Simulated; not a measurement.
Monolayer WN$_{4}$Si$_{2}$ (MA2Z4 (prismatic core, outer Z over the empty site)-type, P-6m2 in the vacuum cell, 7 atoms) under equal strain ε along x and y, atoms relaxed, PBE in a plane-wave PAW code. Strained cells keep size and symmetry, so buckling is not allowed; words on stability below refer to the unstrained layer.

```
ε (%)  tension xx (N/m)  gap on the k-mesh (eV)
-----  ----------------  ----------------------
-4               -33.19                    2.55
-2               -15.31                    2.46
0                 -0.01                    2.05
2                 12.93                    1.57
4                     ?                       ?
```

**Question.** Fit the shown tensions and predict the withheld one.

**Answer.** A parabola gives σ = 0.02 + 706.5ε + (-3088)ε² N/m, whose slope estimates C11 + C12. At ε = 0.04 that is 23.34 N/m. The run itself gave 23.74 N/m.

**Question.** Do the same for the gap, with a straight line.

**Answer.** E_g = 1.99 + (-16.75)ε eV gives 1.32 eV. The run gave 1.18 eV, so a line does not hold over the range.

The layer was typed in or built on a layer type; whether it exists free-standing was not checked. The cell was relaxed with PBE under the symmetry of its start; its stability against distortions is not shown here. The run is not spin-polarised. Scalar-relativistic: spin–orbit coupling is off unless named, which matters more the heavier the elements.

Potentials: the later of the program's two PAW sets.
